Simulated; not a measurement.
Consider the following.

K2S:
```
K2S
1.0
    0.00000     3.70313     3.70313
    3.70313     0.00000     3.70313
    3.70313     3.70313     0.00000
K S
2 1
Direct
  0.25000   0.25000   0.25000
  0.75000   0.75000   0.75000
  0.00000   0.00000   0.00000
```

This is the r²SCAN-relaxed structure.

All from plane-wave PAW r²SCAN, unless another level is named. Estimate the formation energy from the elements (no fitted shifts).

-122 kJ/mol of atoms.

What about the smallest direct gap on the standard path?

2.95 eV.

And the band gap?

2.75 eV (indirect).

And the valence-band maximum?

at X.

Space group Fm-3m (anti-fluorite). The r²SCAN relaxation kept the symmetry of its start; of distortions, only those at the zone centre were tested. The references are the lowest solids computed at this level, not always the standard phases.

Potentials: the later of the program's two PAW sets.
